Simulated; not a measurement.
AlN:
```
CELL_PARAMETERS angstrom
      0.00000     2.03528     2.03528
      2.03528     0.00000     2.03528
      2.03528     2.03528     0.00000
ATOMIC_POSITIONS crystal
  Al 0.00000 0.00000 0.00000
  N  0.50000 0.50000 0.50000
```

Relaxed with PBE. Special points in fractions of this cell's reciprocal vectors: Γ (0.000, 0.000, 0.000); X (0.500, 0.000, 0.500); U (0.625, 0.250, 0.625); K (0.375, 0.375, 0.750); L (0.500, 0.500, 0.500); W (0.500, 0.250, 0.750).

Problem. List the band energies nearest the valence-band maximum at these points for PBE (plane waves, PAW).

Solution. In eV from the valence-band maximum; about four levels below and three above (degenerate sets whole), none deeper than 8.9 eV; … stands for higher levels left out; points with the same levels are listed once.

```tsv
k	below	above
Γ	0.00 0.00 0.00	5.38 …
X	-7.24 -2.74 -2.74	4.44 5.32 13.81
U	-6.39 -5.36 -2.25	5.74 9.13 12.60
L	-8.17 -1.05 -1.05	6.02 10.86 10.86
W	-5.58 -5.58 -3.85	7.90 10.59 10.59
```

Space group Fm-3m (rock salt). This is a known high-pressure phase of the composition, computed here at zero pressure and temperature. The PBE relaxation kept the symmetry of its start; its stability against distortions is not shown here.

Potentials: the later of the program's two PAW sets.
